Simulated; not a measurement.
Task: Ru (hcp (Mg type), P6_3/mmc) is relaxed with DFT-PBEsol with PAW potentials. What lattice parameters of the conventional cell result?

Result: a = 2.690 Å, c = 4.251 Å.

The cell was relaxed with PBEsol under the symmetry of its start; of distortions, only those at the zone centre were tested. The run is not spin-polarised. Axis ratios of metals converge slowly with the k-mesh, so a and c are less sure than the volume.

Potentials: the earlier of the program's two PAW sets. The files were generated under PBE; for other functionals the program regenerates the frozen cores, and for LDA and PBEsol the local potential too.
